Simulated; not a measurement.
GdCu5 in space group P6/mmm (No. 191; Cu on 3g, Cu on 2c, Gd on 1a), the unnamed program at the r²SCAN level (PAW), all energies at zero smearing, with the estimated change up to a 700 eV cutoff added, with one set of potentials and settings (totals compare only within such a set). Cell of 6 atoms (5 Cu, 1 Gd): -42503.435 eV.

| element | reference phase | E (eV/atom) |
|---|---|---|
| Cu | Fm-3m, 1 atoms in the cell | -6631.2396 |
| Gd | P6_3/mmc, 2 atoms in the cell, spin-polarised | -9346.2400 |

Formation energy per atom, worked out: (-42503.435 − 5×(-6631.2396) − 1×(-9346.2400))/6 = -0.166 eV/atom (-16 kJ per mol of atoms), at 0 K, without zero-point energy or fitted corrections.

The workflow started from an entry of the Crystallography Open Database (COD). Its standing as an ambient phase is unchecked. The cell was relaxed with r²SCAN under the symmetry of its start; its stability against distortions is not shown here. Magnetic state: ferromagnetic, the only order run, not a proven ground state. The 4f shell of Gd is half filled with parallel spins, which leaves no other orbital occupation within this spin state. No Hubbard U is applied. The references are the lowest solids computed at this level, not always the standard phases. Spin–orbit coupling is left out wherever it is not named.

Potentials: the later of the program's two PAW sets.
